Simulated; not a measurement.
**Be: one structure**

```yaml
crystal:
  lattice:
    - [0.00000, 2.44947, 2.44947]
    - [2.44947, 0.00000, 2.44947]
    - [2.44947, 2.44947, 0.00000]
  atoms:
    - { symbol: Be, position: [0.50000, 0.50000, 0.50000] }
    - { symbol: Be, position: [0.75000, 0.75000, 0.75000] }
```

Question: Give the reciprocal lattice vectors (with 2π) and the volume of the Brillouin zone.

Answer: rows in 1/Å:
```
-1.2826   1.2826   1.2826
 1.2826  -1.2826   1.2826
 1.2826   1.2826  -1.2826
```

Zone volume 8.439 Å⁻³.

Question: How many irreducible k-points remain of a Γ-centred 12×12×12 mesh, with time reversal?

Answer: 72 of 1728.

Relaxed structure: PBE, not spin-polarised, no dispersion term. These elements were put into this structure type; it need not be a real phase. (spglib and pymatgen; tolerance 0.01 Å.)
